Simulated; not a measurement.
ScB2 (MoSi2 or CaC2 type), relaxed with r²SCAN (plane waves, PAW): a = b = 2.6868 Å, c = 8.6046 Å, α = β = γ = 90.00°.

| Quantity | Result |
|---|---|
| ΔH_f (eV/atom) | 0.46 |
| B₀ by P(V) fit (GPa) | 142 |

Problem. The same phase is relaxed and computed with PBEsol in the same code. What are the cell and these values now?

Solution. a = b = 2.6593 Å, c = 8.5552 Å, α = β = γ = 90.00°.

* **ΔH_f (eV/atom)**: 0.38
* **B₀ by P(V) fit (GPa)**: 149

Constructed cells (a structure type filled with these elements, in neither database checked): ScB2, MoSi2 or CaC2 type. Unstable at this level: ScB2, MoSi2 or CaC2 type with PBEsol. All cells were relaxed under the symmetry of their starts (and spin orders); stability against distortions was not tested throughout. Named crystals with no word on spin ran without spin polarisation.

Potentials: the earlier of the program's two PAW sets. The files were generated under PBE; for other functionals the program regenerates the frozen cores, and for LDA and PBEsol the local potential too.

The program is a plane-wave DFT code.

Formation energies count from the lowest solids of the elements computed at the same level, not from gases.
